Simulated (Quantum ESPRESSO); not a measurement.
Field gradients of Ba2CaTeO6 from a PBE PAW density (pw.x of a modified build of Quantum ESPRESSO, JTH datasets) with the all-electron reconstruction of Petrilli and co-workers, 22.5 Ha, k-mesh 5×5×5 through Γ:

```yaml
crystal:
  lattice:
    - [0.00000, 4.21178, 4.33941]
    - [4.21178, 0.00000, 4.33941]
    - [4.21178, 4.21178, 0.00000]
  atoms:
    - { symbol: Ba, position: [0.75000, 0.75000, 0.75000] }
    - { symbol: Ba, position: [0.25000, 0.25000, 0.25000] }
    - { symbol: Ca, position: [0.00000, 0.00000, 0.00000] }
    - { symbol: Te, position: [0.50000, 0.50000, 0.50000] }
    - { symbol: O, position: [0.73477, 0.26523, 0.73477] }
    - { symbol: O, position: [0.26523, 0.73477, 0.26523] }
    - { symbol: O, position: [0.73477, 0.26523, 0.26523] }
    - { symbol: O, position: [0.26523, 0.73477, 0.73477] }
    - { symbol: O, position: [0.73114, 0.73114, 0.26886] }
    - { symbol: O, position: [0.26886, 0.26886, 0.73114] }
```
The cell was made here from a computed Materials Project entry: strained by +2 % along the cube axis and by -1 % across it, atoms relaxed (PBE without dispersion, pw.x of Quantum ESPRESSO, symmetry kept). The parent is Ba2CaTeO6 in Fm-3m; whether this form has been observed was not checked. Stability against distortions was not tested.

Vzz is the sum of three terms, each taken along its main axis: the smooth valence density, the ions (nucleus and frozen core) with the augmentation charges of all other spheres, and the all-electron minus smooth density in the atom's own sphere. The split hangs on the datasets.  Cores are frozen. Against all-electron runs on small test molecules, this scheme's |Vzz| missed by −2 to +6 % on O. Ba, Ca, Te had no test against all-electron runs. Spin–orbit coupling is left out, a limit on Ba, Te.

```
site                   smooth valence density  ions and other spheres  own sphere  Vzz (a.u.)
---------------------  ----------------------  ----------------------  ----------  ----------
Ba (atoms 1, 2)                         0.000                   0.000  (withheld)  (withheld)
Ca (atom 3)                             0.038                  -0.037  (withheld)  (withheld)
Te (atom 4)                             0.020                  -0.018  (withheld)  (withheld)
O1 (atoms 5, 6, 7, 8)                  -0.053                   0.355  (withheld)  (withheld)
O2 (atoms 9, 10)                       -0.003                   0.304  (withheld)  (withheld)
```

Problem. What belongs in the gaps?

Solution. 
- Ba (atoms 1, 2), own sphere: 0.035
- Ba (atoms 1, 2), Vzz (a.u.): 0.035
- Ca (atom 3), own sphere: 0.212
- Ca (atom 3), Vzz (a.u.): 0.213
- Te (atom 4), own sphere: 0.183
- Te (atom 4), Vzz (a.u.): 0.185
- O1 (atoms 5, 6, 7, 8), own sphere: 0.883
- O1 (atoms 5, 6, 7, 8), Vzz (a.u.): 1.185
- O2 (atoms 9, 10), own sphere: 0.900
- O2 (atoms 9, 10), Vzz (a.u.): 1.201
